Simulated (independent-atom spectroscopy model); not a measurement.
Model calculation of the angle-resolved photoelectron peak ratio of a uniform film on a substrate, with effective attenuation lengths from TPP-2M inelastic mean free paths (nominal band gaps) corrected for elastic scattering by the single-scattering albedo, Dirac-Hartree-Slater cross sections, magic-angle geometry in the dipole approximation. Angles are from the surface normal. Film In (7.24 g/cm³) on SiO₂ (2.2 g/cm³), photon energy 5414.7 eV, peaks In 2p3/2 (film) and Si 1s (substrate).

Attenuation lengths: 2.96 nm for the film peak in the film, 5.81 nm for the substrate peak in the film and 8.08 nm in the substrate.

Problem. The model is R = R∞·[1 − exp(−d/(L_f cos θ))]/exp(−d/(L_s cos θ)), with L_f and L_s the lengths of the film and substrate peaks in the film, and R∞ = 3.866 the ratio of the two bulk signals. How thick is the film?

```
emission angle (°)  film/substrate ratio
                 0                  2.82
                10                  2.87
                20                  3.01
                30                  3.28
                40                  3.74
                45                  4.08
                50                  4.54
                55                  5.16
```

Solution. d = 2.1 nm. At normal emission 1 − exp(−d/L_f) = 0.508 and exp(−d/L_s) = 0.697, which gives R ≈ 2.82.
